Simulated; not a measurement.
CoO (NiAs type, space group No. 194) at seven volumes, the unnamed program at the PBEsol level (PAW), shape and atoms relaxed at each. One row is withheld.

```csv
V (Å³/atom),P (GPa)
7.964,24.09
8.226,14.71
8.489,6.77
8.751,0.00
9.014,-5.80
9.276,?
9.539,-14.94
```

### Question
Fit the shown pressures and predict the withheld one.

### Answer
Third-order Birch–Murnaghan: P = (3/2)B₀(x^(7/2) − x^(5/2))[1 + (3/4)(B′ − 4)(x − 1)] with x = (V₀/V)^(2/3). Least squares on the six rows gives V₀ = 8.751 Å³/atom, B₀ = 208.5 GPa, B′ = 4.31. At V = 9.276, x = 0.9619 and P = -10.72 GPa. The run itself gave -10.72 GPa.

Space group P6_3/mmc (NiAs type). The start of the workflow was typed in or built on a structure type; neither database checked (COD, Materials Project) lists it. It is not the phase usual at ambient conditions (space group No. 225). Symmetry was held in the PBEsol relaxation, as lowered by the spin order; whether a distortion lowers the energy is not shown. Spin order of the final state: antiferromagnetic, chosen from 5 collinear starts compared on coarse meshes (ties went to the first, and starts can fall back to one state), not a proven ground state. No Hubbard U is applied.

Potentials: the earlier of the program's two PAW sets. The files were generated under PBE; for other functionals the program regenerates the frozen cores, and for LDA and PBEsol the local potential too.
